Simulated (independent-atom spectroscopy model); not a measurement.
**Angle-resolved photoemission from 0.44 nm Ti on Si**

Simulated: angle-resolved photoelectron peak ratio of a uniform film on a substrate, with effective attenuation lengths from TPP-2M inelastic mean free paths (nominal band gaps) corrected for elastic scattering by the single-scattering albedo, Dirac-Hartree-Slater cross sections, magic-angle geometry in the dipole approximation. Angles are from the surface normal. Film Ti (4.38 g/cm³) on Si (2.33 g/cm³), photon energy 1486.7 eV, peaks Ti 2p3/2 (film) and Si 2s (substrate).

Attenuation lengths: 1.85 nm for the film peak in the film, 2.31 nm for the substrate peak in the film and 2.75 nm in the substrate.

The ratio is R = R∞·[1 − exp(−d/(L_f cos θ))]/exp(−d/(L_s cos θ)), with L_f and L_s the first two lengths and R∞ = 3.951 the ratio of the bulk signals, which holds the third.

```tsv
emission angle (°)	film/substrate ratio
0	1.01
10	1.03
20	1.08
30	1.18
40	1.35
45	1.48
50	1.64
55	1.87
```
